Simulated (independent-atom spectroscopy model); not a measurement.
Na₄H₆Ru: calculated X-ray and electron spectroscopy data

Density 2.474 g/cm³ (from a DFT-relaxed cell); formula mass 199 g/mol; mass fractions Na 46.2 %, H 3.0 %, Ru 50.8 %.

**Electron mean free paths.** Computed with TPP-2M (inelastic) and free-atom Dirac partial waves (elastic, transport); the effective attenuation length for overlayers is L = λ(1 − 0.738 ω) with albedo ω = λ/(λ + λ_tr). The TPP-2M gap parameter is set to 0, which shortens the paths if the solid is an insulator. Both formulas are extrapolated above 2 keV.

TPP-2M valence count per formula unit: 18; free-electron plasmon energy 13.6 eV.

| energy (eV) | inelastic λ (nm) | elastic (nm) | transport (nm) | albedo | attenuation length (nm) |
| --- | --- | --- | --- | --- | --- |
| 200 | 0.796 | 0.824 | 2.42 | 0.247 | 0.651 |
| 438 | 1.35 | 1.36 | 5.49 | 0.198 | 1.16 |
| 500 | 1.49 | 1.48 | 6.34 | 0.190 | 1.28 |
| 1000 | 2.52 | 2.29 | 15.1 | 0.143 | 2.26 |
| 1200 | 2.91 | 2.58 | 19.4 | 0.131 | 2.63 |
| 1400 | 3.29 | 2.86 | 23.9 | 0.121 | 3.00 |
| 1930 | 4.27 | 3.55 | 37.6 | 0.102 | 3.95 |
| 2000 | 4.39 | 3.63 | 39.6 | 0.100 | 4.07 |

**Photon attenuation.** Calculated by the mixture rule from the Elam, Ravel and Sieber tables (narrow beam).

```csv
hν (keV),μ/ρ (cm²/g),half-value layer (mm),photo (%),coherent (%),incoherent (%)
1.81,1641,0.00171,99.7,0.3,0.0
5,368.2,0.00761,99.3,0.7,0.0
8.048,102.9,0.0272,98.2,1.7,0.1
16.3,14.95,0.187,93.9,5.4,0.8
50,4.160,0.673,92.9,3.7,3.3
59.54,2.615,1.07,90.3,4.4,5.3
68,1.845,1.52,87.5,5.0,7.5
80,1.217,2.30,83.1,5.7,11.2
140.5,0.3444,8.13,56.7,7.4,35.9
356,0.1113,25.2,12.2,3.9,83.9
```

**Photoelectron survey.** Simulated without chemical shifts from Dirac-Slater cross sections, dipole angular factors and TPP-2M paths; analyser transmission is flat. The TPP-2M gap parameter is set to 0, which shortens the paths if the solid is an insulator. Listed are full shells bound by more than 14 eV, with kinetic energy above 150 eV and area above 1 % of the strongest (a doublet is listed only if both partners pass the cuts on binding and kinetic energy, and then whole if its stronger partner passes 1 %); Auger lines and the 2s levels of N, O and F are left out, and shallow levels are bands in real solids.

Conditions: photon energy 1486.7 eV, 54.7° between source and analyser.

```
binding energy (eV)  assignment  relative intensity
               30.5       Na 2p                 5.8
               43.2    Ru 4p3/2                 7.8
               46.3    Ru 4p1/2                 4.0
               63.5       Na 2s                12.4
               75.0       Ru 4s                 3.8
              280.0    Ru 3d5/2                46.7
              284.2    Ru 3d3/2                32.1
              461.5    Ru 3p3/2                38.8
              483.3    Ru 3p1/2                19.3
              586.1       Ru 3s                13.5
             1070.8       Na 1s               100.0
```

**X-ray fluorescence.** Simulated primary fluorescence of a thick homogeneous sample (Sherman equation, xraylib cascade cross sections); no secondary enhancement or detector response. Only a fixed set of main lines is modelled (Kα, Kβ; from Sc Lℓ, Lη, Lα, Lβ1-4,6,15, Lγ1-3; from Gd Mα and Mβ, which are rough), and Siegbahn partners within 80 eV are merged at their weighted mean. Lines under 1 keV or 0.3 % are left out.

Conditions: 59.54 keV photons, incidence 45°, take-off 45° from the surface.

```
energy (keV)  assignment  relative intensity  depth (μm)
      19.150      Ru Kα2                52.0         230
      19.279      Ru Kα1               100.0         240
      21.649    Ru Kβ1,3                33.5         300
      22.074      Ru Kβ2                 5.6         310
```

The depth is the 1/e sampling depth of each line in this geometry.
